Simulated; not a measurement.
TiAl in space group P-6m2 (No. 187; Ti on 1a, Al on 1d) at seven volumes, LDA (plane waves, PAW), shape and atoms relaxed at each. One row is withheld.

| V (Å³/atom) | P (GPa) |
|---|---|
| 14.304 | 12.95 |
| 14.776 | 8.01 |
| 15.247 | 3.72 |
| 15.719 | 0.00 |
| 16.191 | -3.23 |
| 16.662 | ? |
| 17.134 | -8.48 |

Fit the shown pressures and predict the withheld one.

Third-order Birch–Murnaghan: P = (3/2)B₀(x^(7/2) − x^(5/2))[1 + (3/4)(B′ − 4)(x − 1)] with x = (V₀/V)^(2/3). Least squares on the six rows gives V₀ = 15.719 Å³/atom, B₀ = 115.4 GPa, B′ = 3.69. At V = 16.662, x = 0.9619 and P = -6.04 GPa. The run itself gave -6.04 GPa.

The first step of the workflow began from a Materials Project structure, measured or hypothetical; the Crystallography Open Database copy checked does not list it. With Ti and Al taken as one species the cell has the higher symmetry P6_3/mmc, so it may be an ordered model of a mixed-site phase. It is not the phase usual at ambient conditions (space group No. 123). The cell was relaxed with LDA under the symmetry of its start; its stability against distortions is not shown here. The run is not spin-polarised.

Potentials: the earlier of the program's two PAW sets. The files were generated under PBE; for other functionals the program regenerates the frozen cores, and for LDA and PBEsol the local potential too.
